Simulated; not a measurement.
SiRu in space group P2_13 (No. 198; Si on 4a, Ru on 4a) at seven volumes, DFT-PBE with PAW potentials, shape and atoms relaxed at each. One row is withheld.

```tsv
V (Å³/atom)	P (GPa)
12.088	24.90
12.486	15.06
12.885	?
13.283	0.00
13.682	-5.68
14.080	-10.34
14.479	-14.16
```

Task: Fit the shown pressures and predict the withheld one.

Result: P = (3/2)B₀(x^(7/2) − x^(5/2))[1 + (3/4)(B′ − 4)(x − 1)] with x = (V₀/V)^(2/3). Least squares on the six rows gives V₀ = 13.283 Å³/atom, B₀ = 206 GPa, B′ = 5.26. At V = 12.885, x = 1.0205 and P = 6.79 GPa. The run itself gave 6.77 GPa.

The cell was relaxed with PBE under the symmetry of its start. The run is not spin-polarised.

Potentials: the earlier of the program's two PAW sets.
